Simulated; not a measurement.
**Screening candidate structures of KCoF3**

All numbers below come from DFT PBE, scalar-relativistic, plane waves, PAW. The screen uses 420 eV, coarse Γ-centred meshes (up to 0.6 Å⁻¹ on the start cell), Gaussian smearing of 0.15 eV, tolerances of 0.08 eV/Å and 0.8 GPa and 16 steps at most, with the symmetry of each start kept. Magnetic atoms start with parallel moments. Energies are free energies per atom, good to about 0.1 eV/atom between metallic cells, end volumes are rough, and groups of ends are read at 0.1 Å.

The candidates are structure types from databases with the species swapped and random cells on Wyckoff sites, with guessed sizes. Not shown: 3 further candidates, unfinished, in doubt or set aside.

```
 #              made from                      sites  V start (Å³/atom)
 1    CaTiO3 cell (Pm-3m)          K 1b; Co 1a; F 3d               14.6
 2  random sites (P4/mmm)      K 1b; Co 1d; F 2e, 1a               15.7
 3    Ca3GeN cell (Pm-3m)          K 1a; Co 1b; F 3c               17.2
 4      BaTiO3 cell (R3m)          K 3a; Co 3a; F 9b               13.6
 5   NaTaO3 cell (P4/mbm)      K 2a; Co 2c; F 2b, 4g               15.3
 6    random sites (Cmmm)      K 2c; Co 2a; F 4j, 2d               17.1
 7    random sites (Cmmm)      K 2d; Co 2c; F 4g, 2b               18.2
 8    random sites (P3m1)          K 1a; Co 1b; F 3d               20.0
 9   random sites (P-6m2)          K 1b; Co 1d; F 3k               18.4
10   random sites (P-6m2)  K 1b; Co 1d; F 1c, 1a, 1e               16.8
11    RbSeBr3 cell (P4mm)      K 1b; Co 1a; F 2c, 1a               15.5
12   random sites (Pm-3m)          K 1b; Co 1a; F 3c               16.1
13    CsPdBr3 cell (Amm2)      K 2b; Co 2a; F 2a, 4e               14.5
14  random sites (P4/mmm)      K 1c; Co 1a; F 2h, 1b               16.7
15    Mg3BiSb cell (P3m1)  K 1a; Co 1c; F 1b, 1c, 1a               20.1
16    KInCl3 cell (Fm-3m)     K 8c; Co 4b, 4a; F 24e               18.5
17  random sites (P4/mmm)      K 1d; Co 1b; F 2h, 1a               17.3
18    random sites (P4mm)  K 1a; Co 1b; F 1b, 1b, 1b               18.5
19  random sites (P6/mmm)          K 1b; Co 1a; F 3g               19.7
20     TlZnF3 cell (P4mm)      K 1b; Co 1a; F 2c, 1a               13.9
```

Task: What does the screen give?

Result: The lowest end has space group Pm-3m (No. 221) and 13.9 Å³/atom; candidates 1, 3, 4, 11, 16 and 20 all fall into it. The lowest start before relaxing, candidate 20, is one of them.

```tsv
#	E start (eV/atom)	E end (eV/atom)	end group	V end (Å³/atom)	finished	same end as
16	0.22	0.00	Pm-3m	13.9	yes	-
20	0.00	0.00	Pm-3m	13.9	yes	16
1	0.01	0.00	Pm-3m	13.9	yes	16
11	0.04	0.00	Pm-3m	13.9	yes	16
4	0.05	0.00	Pm-3m	13.9	yes	16
3	0.12	0.00	Pm-3m	14.1	yes	16
15	0.81	0.18	P3m1	14.6	yes	-
13	1.74	0.32	Amm2	14.8	stopped early	-
9	2.72	0.41	P-6m2	26.3	stopped early	-
18	2.82	0.48	P4/mmm	24.6	stopped early	-
7	9.09	0.88	Cmmm	19.7	stopped early	-
2	1.54	0.92	P4/mmm	21.1	yes	-
5	1.59	0.94	P4/mbm	18.2	yes	-
8	1.81	1.01	P-6m2	17.0	yes	-
10	1.53	1.40	P-6m2	25.9	yes	-
12	1.58	1.47	Pm-3m	19.6	yes	-
19	2.28	2.12	P6/mmm	24.6	yes	-
6	9.34	2.23	Cmmm	13.9	stopped early	-
14	2.86	2.25	P4/mmm	31.7	stopped early	-
17	3.12	2.34	P4/mmm	25.6	stopped early	-
```

Energies count from the lowest end; groups are read at 0.1 Å. Cells stopped early, at the step cap or the time limit, are upper bounds. Ends are matched loosely, so a merged end can be a slightly distorted copy, and ends listed apart can be strained forms of one structure.

No Hubbard U is applied to the 3d shell of Co. Other magnetic orders may lie lower. The runs shown took about 21 CPU minutes on Arm Neoverse V2, a shared host. Some candidate types were left out of the draw beforehand, so a known form may be missing.
